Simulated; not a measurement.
A relaxation computed with an electronic-structure code, from input to last step.

```yaml
crystal:
  lattice:
    - [0.0, -3.0364032943, 3.0364032943]
    - [-3.0364032943, 3.0364032943, 0.0]
    - [-3.0364032943, -3.0364032943, -3.0364032943]
  atoms:
    - { symbol: Zn, position: [0.6666666667, 0.3333333333, 0.1666666667] }
    - { symbol: Zn, position: [0.3333333333, 0.6666666667, 0.8333333333] }
    - { symbol: Zn, position: [0.0, 0.0, 0.5] }
    - { symbol: Ag, position: [0.0, 0.0, 0.0] }
    - { symbol: Cu, position: [0.6666666667, 0.3333333333, 0.6666666667] }
    - { symbol: Cu, position: [0.3333333333, 0.6666666667, 0.3333333333] }
basis:
  ecutwfc: 420
kpoints:
  mp_grid: { grid: [12, 12, 8] }
hamiltonian:
  xc: pbe
scf:
  occupations: { method: gaussian, width: 0.1 }
output:
  forces: true
  stress: true
  eigenvalues: true
  write_density: true
  write_potential: true
  elf: true
  volumetric_format: npy
relax:
  adjacent_minimum: "off"
  f_tol: 0.015
  max_steps: 60
  cell: { stress_tol: 0.15 }
```

```bash
dft run input.yaml --threads 1 --pin off --max-ram 2560MiB --backend cpu --events-out ev --progress --plain --runs-dir out
```

All numbers below come from DFT PBE, scalar-relativistic, plane waves, PAW.

Of 6 frames 5 are shown, positions in Å and forces in eV/Å; the SCF threshold varies from step to step. Steps run on the plane waves of an earlier cell, with a Pulay correction in the pressure. The basis is chosen afresh for the last frame, the zero of the energies, and at times for earlier ones too; energy and pressure step there, also at an unchanged geometry.

```xyz
6
Lattice="0.0000 -3.0364 3.0364 -3.0364 3.0364 0.0000 -3.0364 -3.0364 -3.0364" Properties=species:S:1:pos:R:3:forces:R:3 pbc="T T T" step=1 free_energy_over_end_meV_per_atom=12.00 pressure_GPa=1.16
Zn   -1.5182   -1.5182    1.5182   -0.2819   -0.2819   -0.2819
Zn   -4.5546   -1.5182   -1.5182    0.2819    0.2819    0.2819
Zn   -1.5182   -1.5182   -1.5182    0.0000    0.0000    0.0000
Ag    0.0000    0.0000    0.0000    0.0000    0.0000    0.0000
Cu   -3.0364   -3.0364    0.0000    0.1024    0.1024    0.1024
Cu   -3.0364    0.0000    0.0000   -0.1024   -0.1024   -0.1024
6
Lattice="0.0000 -3.0446 3.0446 -3.0446 3.0446 0.0000 -3.0463 -3.0463 -3.0463" Properties=species:S:1:pos:R:3:forces:R:3 pbc="T T T" step=2 free_energy_over_end_meV_per_atom=5.98 pressure_GPa=0.06
Zn   -1.5481   -1.5481    1.4965   -0.1672   -0.1672   -0.1672
Zn   -4.5429   -1.4982   -1.4982    0.1672    0.1672    0.1672
Zn   -1.5232   -1.5232   -1.5232    0.0000    0.0000    0.0000
Ag    0.0000    0.0000    0.0000    0.0000    0.0000    0.0000
Cu   -3.0467   -3.0467   -0.0021    0.0337    0.0337    0.0337
Cu   -3.0443    0.0004    0.0004   -0.0337   -0.0337   -0.0337
6
Lattice="0.0000 -3.0334 3.0334 -3.0334 3.0334 0.0000 -3.0604 -3.0604 -3.0604" Properties=species:S:1:pos:R:3:forces:R:3 pbc="T T T" step=3 free_energy_over_end_meV_per_atom=1.27 pressure_GPa=0.28
Zn   -1.5977   -1.5977    1.4357   -0.0024   -0.0024   -0.0024
Zn   -4.4961   -1.4627   -1.4627    0.0024    0.0024    0.0024
Zn   -1.5302   -1.5302   -1.5302    0.0000    0.0000    0.0000
Ag    0.0000    0.0000    0.0000    0.0000    0.0000    0.0000
Cu   -3.0665   -3.0665   -0.0331   -0.0526   -0.0526   -0.0526
Cu   -3.0273    0.0061    0.0061    0.0526    0.0526    0.0526
6
Lattice="0.0000 -3.0323 3.0323 -3.0323 3.0323 0.0000 -3.0737 -3.0737 -3.0737" Properties=species:S:1:pos:R:3:forces:R:3 pbc="T T T" step=4 free_energy_over_end_meV_per_atom=0.42 pressure_GPa=-0.10
Zn   -1.6171   -1.6171    1.4152    0.0079    0.0079    0.0079
Zn   -4.4889   -1.4566   -1.4566   -0.0079   -0.0079   -0.0079
Zn   -1.5368   -1.5368   -1.5368    0.0000    0.0000    0.0000
Ag    0.0000    0.0000    0.0000    0.0000    0.0000    0.0000
Cu   -3.0939   -3.0939   -0.0616   -0.0335   -0.0335   -0.0335
Cu   -3.0121    0.0202    0.0202    0.0335    0.0335    0.0335
6
Lattice="0.0000 -3.0303 3.0303 -3.0303 3.0303 0.0000 -3.0747 -3.0747 -3.0747" Properties=species:S:1:pos:R:3:forces:R:3 pbc="T T T" step=6 free_energy_over_end_meV_per_atom=0.00 pressure_GPa=0.00
Zn   -1.6295   -1.6295    1.4009    0.0058    0.0058    0.0058
Zn   -4.4756   -1.4452   -1.4452   -0.0058   -0.0058   -0.0058
Zn   -1.5374   -1.5374   -1.5374    0.0000    0.0000    0.0000
Ag    0.0000    0.0000    0.0000    0.0000    0.0000    0.0000
Cu   -3.1133   -3.1133   -0.0830   -0.0092   -0.0092   -0.0092
Cu   -2.9918    0.0386    0.0386    0.0092    0.0092    0.0092
```

Time: 4.8 min on 1 thread of Arm Neoverse V1, on a shared host, peak memory 0.71 GiB.